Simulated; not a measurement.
Input:

ZnGeP$_{2}$ (chalcopyrite)

Space group I-42d (No. 122); a = b = 5.424 Å, c = 10.710 Å, α = β = γ = 90.00°

```csv
atom,site,symmetry,x,y,z
Zn,4a,-4..,0.0000,0.0000,0.0000
Ge,4b,-4..,0.0000,0.0000,0.5000
P,8d,.2.,0.2500,0.2484,0.3750
```
(The calculation used a cell of 8 atoms; values per cell refer to that cell.)

The volume is varied about the relaxed value V₀ at fixed cell shape. The atoms relax within the cell's symmetry.

Method: PBEsol (plane waves to 420 eV, PAW, scalar-relativistic). k mesh 9×9×9 (Γ-centred), Fermi-Dirac smearing 0.05 eV. The energy includes the smearing's −TS. Stress and pressure are positive under compression. With the shape held, the modulus is that of even scaling; a crystal free to change shape is softer. Relaxed ZnGeP2 has the space group of a phase filed in the COD or a table of measured cells, and wasn't matched to it further. The PAW data are the program's earlier set. ZnGeP2 was relaxed with its symmetry unable to fall. ΔE is measured from the relaxed starting cell.

The scan covers V/V₀ from 0.900 to 1.100 in 9 points.

Problem. What pressure does the cell carry at V/V₀ = 0.900?

Solution. 11.1 GPa.

Problem. What is ΔE at V/V₀ = 1.100?

Solution. 42.8 meV/atom.

Problem. What is ΔE at V/V₀ = 0.900?

Solution. 62.2 meV/atom.

(A scan under strain: stresses follow from slopes of the energy per volume, elastic moduli from its curvatures.)
